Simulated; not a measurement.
Starting cell, CaTiO₃ (cubic perovskite):

```xyz
10
Lattice="7.7648 0.0000 0.0000 3.8824 3.8824 0.0000 0.0000 0.0000 3.8824" Properties=species:S:1:pos:R:3 pbc="T T T"
Ca     0.0000     0.0000     0.0000
Ca     3.8824     0.0000     0.0000
Ti     1.9412     1.9412     1.9412
Ti     5.8236     1.9412     1.9412
O      7.7648     1.9412     1.9412
O      3.8824     1.9412     1.9412
O      1.9412     1.9412     0.0000
O      5.8236     1.9412     0.0000
O      1.9412     0.0000     1.9412
O      5.8236     0.0000     1.9412
```

The atoms are displaced by Q × the pattern below (from a DFPT mode at M = (0.5, 0.5, 0.0), largest move 1; Q in Å), at fixed cell. (q is in reciprocal vectors of the primitive cell; the cell shown is doubled to hold the pattern.)

```json
[
 {"atom": "O5", "x": "0.000", "y": "1.000", "z": "0.000"},
 {"atom": "O6", "x": "0.000", "y": "-1.000", "z": "0.000"},
 {"atom": "O9", "x": "-1.000", "y": "0.000", "z": "0.000"},
 {"atom": "O10", "x": "1.000", "y": "0.000", "z": "0.000"}
]
```

Atoms not listed stay in place.

All values below come from PBE (plane waves to 420 eV, PAW, scalar-relativistic). k mesh 9×9×9 (Γ-centred), Fermi-Dirac smearing 0.05 eV. E stands for the smeared free energy. CaTiO3 is run without spin polarisation. CaTiO3 was relaxed with its symmetry unable to fall. The PAW data are the program's earlier set. This is a high-temperature form of CaTiO3. The zero of ΔE is the undisplaced structure.

| Q (Å) | ΔE (meV/cell) |
|---|---|
| -0.660 | 311 |
| -0.550 | -182 |
| -0.440 | -343 |
| -0.330 | -302 |
| -0.220 | withheld |
| -0.110 | -49 |
| 0.000 | 0 |
| 0.110 | -49 |
| 0.220 | withheld |
| 0.330 | -302 |
| 0.440 | -343 |
| 0.550 | -182 |
| 0.660 | 311 |

Fit an even polynomial form (powers 2, 4, 6) to the given rows and predict ΔE at Q = -0.220.

Least squares on the 11 given rows: ΔE = (-4117)·Q² + (12860)·Q⁴ + (-4063)·Q⁶, in meV/cell with Q in Å; root-mean-square residual 1.0 meV/cell. At -0.220 the fit gives -170 meV/cell; the calculation gives -172 meV/cell, so the interpolation is off by 2 (+1.2 %). The quadratic term alone would give -199 meV/cell: it is negative, as the undisplaced cell is unstable along this move.

(A displaced cell: forces are minus the slopes of the energy, force constants its curvatures, and phonons follow from these.)
